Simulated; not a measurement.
## What a change of settings does to a run on MgB

The cell is built from the CsCl type as a first guess.

First run: DFT, PBE, PAW with the program's default frozen-core files, scalar-relativistic.

Command: `dft run input.yaml --threads 1 --pin off --max-ram 2048MiB --backend cpu --events-out ev --progress --plain --runs-dir out` The run took 12 s on 1 thread of Intel(R) Xeon(R) Processor @ 2.50GHz (Skylake/Cascade Lake), with other jobs on the host, peak memory 0.3 GiB.

```yaml
crystal:
  lattice:
    - [2.9412494364, 0.0, 0.0]
    - [0.0, 2.9412494364, 0.0]
    - [0.0, 0.0, 2.9412494364]
  atoms:
    - { symbol: B, position: [0.0, 0.0, 0.0] }
    - { symbol: Mg, position: [0.5, 0.5, 0.5] }
kpoints:
  mp_grid: { grid: [11, 11, 11] }
scf:
  occupations: { method: fermi_dirac, width: 0.05 }
hamiltonian:
  xc: pbe
  pseudopotentials: { kind: paw }
output:
  forces: true
  stress: true
relax:
  f_tol: 0.005
  max_steps: 80
  cell: {}
```

Result: converged; relaxed volume 12.108 Å³/atom; 18 SCF iterations in all.

The input is then changed:

```diff
@@ -12,5 +12,5 @@
   occupations: { method: fermi_dirac, width: 0.05 }
 hamiltonian:
-  xc: pbe
+  xc: r2scan
   pseudopotentials: { kind: paw }
 output:
@@ -21,3 +21,4 @@
   max_steps: 80
   cell: {}
+accuracy: low
```

Q: What does the second run give?

A: It converged; relaxed volume 11.977 Å³/atom; 22 SCF iterations in all.

The results part of its log:

```
basis re-selected at this cell: Δ(F+E_penalty+E_count) = +2.835e-4 eV, ΔP = +0.006 GPa vs the last step (what re-selecting the basis moved, of the pressure what is left beyond the Pulay correction that the steps carried, after the strain that the cell walked since its last selection, with what the two solves' SCF thresholds leave and, on support functions, any second-order correction that the steps lacked; it is no measure of the basis error at this ecutwfc). This SCF's stress stands 4.40e-3 GPa from its target on what of the cell is left free (relax.cell.stress_tol is 5.00e-2 GPa) and its largest allowed force component is 1.28e-29 eV/Å (relax.f_tol is 5.00e-3 eV/Å): within both
SCF converged after 4 iterations
Free energy (F): -2081.374221 eV
Harris-Foulkes:  -2081.374221 eV  (|F-HF|=4.55e-12)
Internal energy: -2081.370799 eV  (E = F + TS)
E sigma→0 (E₀):  -2081.372510 eV
Entropy (-TS):   -0.003421 eV (-1.711 meV/atom)
Fermi energy:    8.553990 eV
--- Per-component energies (eV) ---
  E_band       = -327.783141
  E_kinetic    = 118.233881
  E_local      = -1529.828734  (includes V_loc(G=0)·N_el)
  E_nonlocal   = 108.325647
  E_hartree    = 547.224220
  E_xc         = -57.212928
  E_vxc        = -78.715105  (∫ρ·V_xc dr)
  E_paw        = -375.470832  (= ΣΔE_a)
  E_vpaw       = -44.667450  (= ΣTr[D̂ρ^β])
  E_aug_tail   = -0.000003  (compensation charges beyond the density's cutoff)
  E_vtau       = 4.420162  (kinetic-family band-sum trace: ∫τ·v_τ [+ j·A + Jᵃ·Aᵃ] dr)
  E_ewald      = -892.597400
  E_core_change = -0.044650  (= ΣΔE_core)
  E_smearing   = -0.003421  (= −TS)
  E_closure    = 0.000000  (closes the sum)
  Σ components = -2081.374221   (vs F -2081.374221, Δ=0.00e0)
--- Forces (eV/Å), atoms counted from 1 ---
  atom   1  B      0.00000000     0.00000000    -0.00000000
  atom   2  Mg     0.00000000    -0.00000000     0.00000000
  max |Σ_I F_I| component: 2.48e-29 eV/Å
--- Stress (GPa, compression-positive) ---
        0.004405       0.000000       0.000000
        0.000000       0.004405       0.000000
        0.000000       0.000000       0.004405
  P = ⅓ Tr σ = 0.0044 GPa (0.044 kbar)
--- Relaxed structure (4 steps of the walk, 4 accepted, 1 SCFs on fresh bases) ---
  F+E_penalty+E_count = -2081.37422056 eV   max|allowed force component| = 1.282e-29 eV/Å   (the final SCF, on the basis selected at the relaxed cell)
  cell:  # Å, volume = 23.9549 Å³
    - [2.8826927460603944, 4.2129717533470784e-34, 6.419766481290786e-34]
    - [4.2129717533470784e-34, 2.8826927460603944, 0.0]
    - [6.419766481290786e-34, 0.0, 2.8826927460603944]
  atoms:
    - { symbol: B, position: [8.6538980924732535e-47, -6.203511177400181e-49, -1.3641665345179767e-36] }
    - { symbol: Mg, position: [0.49999999999999994, 0.49999999999999994, 0.49999999999999994] }
settings of this run that can trade accuracy for cost: accuracy: low. Do not mix this run's numbers with those of runs without the same settings; the input reference describes each key
```
